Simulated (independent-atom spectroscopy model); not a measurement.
SbRh: photoelectron survey

Material: SbRh, density 10.214 g/cm³ (from a cell in the Crystallography Open Database). Simulated survey. Each area is atoms × Dirac-Hartree-Slater cross section × dipole angular factor (unpolarised light) × TPP-2M mean free path, with flat transmission and tabulated elemental binding energies, so there are no chemical shifts. The TPP-2M gap parameter is set to 0, which shortens the paths if the solid is an insulator. Listed are full shells bound by more than 14 eV, with kinetic energy above 150 eV and area above 1 % of the strongest (a doublet is listed only if both partners pass the cuts on binding and kinetic energy, and then whole if its stronger partner passes 1 %); Auger lines and the 2s levels of N, O and F are left out, and shallow levels are bands in real solids.

Conditions: photon energy 1253.6 eV, 54.7° between source and analyser.

```
binding energy (eV)  assignment  relative intensity
               32.1    Sb 4d5/2                16.2
               33.3    Sb 4d3/2                11.2
               47.3    Rh 4p3/2                 9.0
               50.5    Rh 4p1/2                 4.6
               81.4       Rh 4s                 4.2
               95.6       Sb 4p                21.3
              153.2       Sb 4s                 6.0
              307.2    Rh 3d5/2                63.5
              311.9    Rh 3d3/2                43.6
              496.5    Rh 3p3/2                39.6
              521.3    Rh 3p1/2                19.2
              528.2    Sb 3d5/2               100.0
              537.5    Sb 3d3/2                68.2
              628.1       Rh 3s                12.7
              766.4    Sb 3p3/2                38.4
              812.7    Sb 3p1/2                17.0
              940.0       Sb 3s                 9.8
```
